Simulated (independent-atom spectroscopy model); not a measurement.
X-ray reflectivity of In₂O₃ / V / BaTiO₃ / Ga₂O₃ / MgO

Simulated: specular X-ray reflectivity by Parratt recursion with Névot-Croce roughness and Henke factors; no beam divergence or background; θ is the grazing angle of incidence, not 2θ. Photon energy 8047.8 eV; layers from the top.

| layer | density (g/cm³) | thickness (nm) | roughness of its top (nm) |
| --- | --- | --- | --- |
| In₂O₃ | 6.16 | 12 | 0.62 |
| V | 5.91 | 18.3 | 0.99 |
| BaTiO₃ | 5.59 | 3.7 | 0.13 |
| Ga₂O₃ | 5.44 | 10.5 | 0.87 |
| MgO | 3.58 | substrate | 0.47 |

(θ (°), log₁₀ R): (0.070, -0.02), (0.090, -0.02), (0.110, -0.02), (0.130, -0.03), (0.150, -0.04), (0.170, -0.04), (0.190, -0.05), (0.210, -0.06), (0.230, -0.07), (0.250, -0.08), (0.270, -0.10), (0.290, -0.12), (0.310, -0.16), (0.330, -0.27), (0.350, -0.50), (0.370, -0.80), (0.390, -0.97), (0.410, -1.01), (0.430, -1.35), (0.450, -1.63), (0.470, -1.45), (0.490, -1.51), (0.510, -1.81), (0.530, -1.97), (0.550, -1.90), (0.570, -1.97), (0.590, -2.13), (0.610, -2.14), (0.630, -2.13), (0.650, -2.29), (0.670, -2.59), (0.690, -2.57), (0.710, -2.39), (0.730, -2.41), (0.750, -2.67), (0.770, -2.97), (0.790, -2.85), (0.810, -2.72), (0.830, -2.81), (0.850, -3.04), (0.870, -3.09), (0.890, -2.96), (0.910, -2.98), (0.930, -3.21), (0.950, -3.46), (0.970, -3.30), (0.990, -3.14), (1.010, -3.20), (1.030, -3.46), (1.050, -3.71)

The reflectivity stays below one half from 0.35° on. Away from its ends the grid shows 6 minima deeper than 0.02 in log₁₀ R, and log₁₀ R is -3.7 at 1.05°.
